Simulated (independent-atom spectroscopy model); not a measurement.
Simulated microprobe data: single-scattering Monte Carlo (8000 tracks, Dirac elastic cross sections, Joy-Luo stopping), k-ratios against notional pure-element standards, absorption on the way out, no fluorescence or Coster-Kronig feeding. H to Be give no line.

Question: At 25 keV and take-off angle 40° a compound of density 5.275 g/cm³ gives the k-ratios Ca Kα 0.0948, In Lα 0.492, As Lα 0.173. It holds only these elements. What is its simplest formula?

Answer: The composition follows by iterating the matrix correction: CaIn₂As₂, with mass fractions Ca 9.6 %, In 54.7 %, As 35.7 %. The matrix corrections, mass fraction over k-ratio, are Ca 1.01, In 1.11, As 2.06; the escaping fractions of the generated X-rays are Ca 0.79, In 0.72, As 0.25.

Run: 1.2 s of CPU time on 1 thread of Intel(R) Xeon(R) Processor @ 2.60GHz (shared host), peak memory 0.87 GiB. The time includes the standards where they had not yet been cached.
